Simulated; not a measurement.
Relaxed-ion elastic tensor of CeO (rock salt, Fm-3m) in GPa (Voigt order), plane-wave PAW r²SCAN; density 8.46 g/cm³, 15.32 Å³ per atom.

```tsv
	1	2	3	4	5	6
1	340	64.9	64.9	0.0	0.0	0.0
2	64.9	340	64.9	0.0	0.0	0.0
3	64.9	64.9	340	0.0	0.0	0.0
4	0.0	0.0	0.0	61.0	0.0	0.0
5	0.0	0.0	0.0	0.0	61.0	0.0
6	0.0	0.0	0.0	0.0	0.0	61.0
```

### Question
Is the crystal mechanically stable?

### Answer
Yes: the smallest eigenvalue of C is 61.0 GPa.

### Question
Work out the Voigt, Reuss and Hill averages.

### Answer
K_V = 156, K_R = 156, K_H = 156; G_V = 91.5, G_R = 78.4, G_H = 85.0 GPa.

### Question
Give Young's modulus, Poisson's ratio, Pugh's ratio and the universal anisotropy index.

### Answer
E = 9KG/(3K + G) = 216 GPa; ν = 0.27; K/G = 1.84 (near the Pugh limit of 1.75, no verdict); A_U = 5G_V/G_R + K_V/K_R − 6 = 0.84.

### Question
Estimate the sound speeds and the Debye temperature.

### Answer
v_l = √((K + 4G/3)/ρ) = 5650 m/s, v_t = √(G/ρ) = 3170 m/s, mean 3530 m/s; Θ = (h/k)(3n/4πV)^(1/3) v_m = 423 K.

### Question
Give the Zener ratio and Young's modulus along [100], [110] and [111].

### Answer
A = 2C44/(C11 − C12) = 0.44; 1/E = S11 − 2(S11 − S12 − S44/2)Γ with Γ = 0, 1/4, 1/3 gives 319, 185, 162 GPa.

### Question
Solve the Christoffel equation for the three sound speeds along [100], [110], [111].

### Answer
Eigenvalues of C_ijkl n_j n_l equal ρv². In km/s, slowest first: [100] 2.68, 2.68, 6.34; [110] 2.68, 4.03, 5.58; [111] 3.64, 3.64, 5.30.

The first step of the workflow began from a Materials Project structure, measured or hypothetical; the Crystallography Open Database copy checked does not list it. Whether it is the stable phase at ambient conditions was not checked. The r²SCAN relaxation kept the symmetry of its start; of distortions, only those at the zone centre were tested. No spin polarisation was allowed. The 4f shell is in the valence. No Hubbard U is applied. Without spin polarisation and U, an open-shell compound can come out a false metal. As this level gives no gap, shear constants depend on the k-mesh and smearing (Fermi–Dirac, 0.1 eV here). On the denser mesh and wider smearing of the elastic run this cell carries a stress of 0.3 GPa. Spin–orbit coupling is left out wherever it is not named.

Potentials: the later of the program's two PAW sets.
